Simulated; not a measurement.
Method: LDA, no spin polarisation; PAW, plane waves to 420 eV, 7×7×7 Γ-centred mesh, fermi-dirac occupations (width 0.1 eV), atoms fixed.

Computed maps in the lattice plane spanned by b (left to right, 4.90 Å, 15 points from zero) and c (bottom to top, 4.90 Å, 15 points from zero), 90° apart, at height 0.000 along a. The fields are smooth PAW ones with compensation charges, not the true ones near nuclei.

Valence density. Digits on a logarithmic scale: 0 up to 0.03 e/Å³, each further digit a factor of 1.6, 9 from 1.3 e/Å³ up:
```
999643211234699
997543222234579
765433444433456
544344566544344
333346788764333
122457999975422
112468999986421
112468999986421
122457999975422
333346788764333
544344566544344
765433444433456
997543222234579
999643211234699
999753111135799
```

ELF. Ten even steps from '0' (0.02) to '9' (0.78):
```
479962000026997
999841111114899
998522455422589
764225777752246
221256666665212
001476411467410
001576100167510
001576100167510
001476411467410
221256666665212
764225777752246
998522455422589
999841111114899
479962000026997
149972000027994
```

The cell is Te₃Se. Which atoms lie within 0.2 Å of this plane, and where (fractions of b and c)?

Te at (0.50, 0.50), Se at (0.00, 0.00). The whole cell:
```yaml
crystal:
  lattice:
    - [4.89624, 0.00000, 0.00000]
    - [0.00000, 4.89624, 0.00000]
    - [0.00000, 0.00000, 4.89624]
  atoms:
    - { symbol: Te, position: [0.00000, 0.50000, 0.50000] }
    - { symbol: Te, position: [0.50000, 0.00000, 0.50000] }
    - { symbol: Te, position: [0.50000, 0.50000, 0.00000] }
    - { symbol: Se, position: [0.00000, 0.00000, 0.00000] }
```

Origin: a known structure type with other elements, at an estimated volume, so it need not be a known compound. Caveats: many states at the Fermi level without spin polarisation, so a magnetic state may lie lower.

Run time: the run behind this (4 atoms in its input) took 25 s of wall time on one thread of Intel Xeon Platinum 8488C (Sapphire Rapids). The command was `dft run input.yaml --threads 1 --pin off --max-ram 2560MiB --backend cpu --events-out ev --progress --plain --runs-dir out`. The host was shared with other jobs. The program was a development build.
